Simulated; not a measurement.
AlIr:
```
CELL_PARAMETERS angstrom
      2.96931     0.00000     0.00000
      0.00000     2.96931     0.00000
      0.00000     0.00000     2.96931
ATOMIC_POSITIONS crystal
  Al 0.00000 0.00000 0.00000
  Ir 0.50000 0.50000 0.50000
```

Relaxed with LDA.

Problem. Decompose the optical modes at the zone centre into irreducible representations, and say which are infrared and Raman allowed.

Solution. Point group m-3m: Γ_opt = T1u. Infrared: T1u. Raman: none.

Problem. Assign frequencies (DFPT, LDA in a plane-wave PAW code).

Solution. T1u 295 cm⁻¹.

Space group Pm-3m (CsCl type). The workflow started from a Materials Project entry (that database holds measured and hypothetical structures alike); the Crystallography Open Database copy checked does not list it. With Al and Ir taken as one species the cell has the higher symmetry Im-3m, so it may be an ordered model of a mixed-site phase. Its standing as an ambient phase is unchecked. Symmetry was held in the LDA relaxation; of distortions, only those at the zone centre were tested. The run is not spin-polarised. As this level gives no gap, phonon frequencies hold no LO–TO term and depend on the k-mesh and smearing (Fermi–Dirac, 0.1 eV here). Scalar-relativistic: spin–orbit coupling is off unless named, which matters more the heavier the elements.

Potentials: the later of the program's two PAW sets.
